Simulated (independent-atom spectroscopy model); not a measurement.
# X-ray reflectivity of Ta / MgO

Simulated: specular X-ray reflectivity by Parratt recursion with Névot-Croce roughness and Henke factors; no beam divergence or background; θ is the grazing angle of incidence, not 2θ. Photon energy 8047.8 eV; layers from the top.

| layer | density (g/cm³) | thickness (nm) | roughness of its top (nm) |
| --- | --- | --- | --- |
| Ta | 16.49 | 23.1 | 0.7 |
| MgO | 3.58 | substrate | 0.35 |

(θ (°), log₁₀ R): (0.090, -0.01), (0.130, -0.02), (0.170, -0.03), (0.210, -0.03), (0.250, -0.04), (0.290, -0.05), (0.330, -0.06), (0.370, -0.08), (0.410, -0.10), (0.450, -0.14), (0.490, -0.23), (0.530, -0.62), (0.570, -0.79), (0.610, -1.15), (0.650, -1.60), (0.690, -1.28), (0.730, -1.62), (0.770, -2.46), (0.810, -1.83), (0.850, -1.79), (0.890, -2.35), (0.930, -3.00), (0.970, -2.24), (1.010, -2.21), (1.050, -2.74), (1.090, -3.84), (1.130, -2.70), (1.170, -2.56), (1.210, -2.93), (1.250, -4.75), (1.290, -3.28), (1.330, -2.92), (1.370, -3.09), (1.410, -3.91), (1.450, -4.12), (1.490, -3.35), (1.530, -3.30), (1.570, -3.71), (1.610, -4.91), (1.650, -3.91), (1.690, -3.61), (1.730, -3.75), (1.770, -4.36), (1.810, -4.59), (1.850, -4.02), (1.890, -3.94), (1.930, -4.22), (1.970, -4.79), (2.010, -4.53), (2.050, -4.24), (2.090, -4.30), (2.130, -4.65), (2.170, -4.91), (2.210, -4.64), (2.250, -4.52), (2.290, -4.66), (2.330, -4.97), (2.370, -5.01), (2.410, -4.83), (2.450, -4.82)

The reflectivity stays below one half from 0.53° on. Away from its ends the grid shows 11 minima deeper than 0.02 in log₁₀ R, and log₁₀ R is -4.8 at 2.45°.
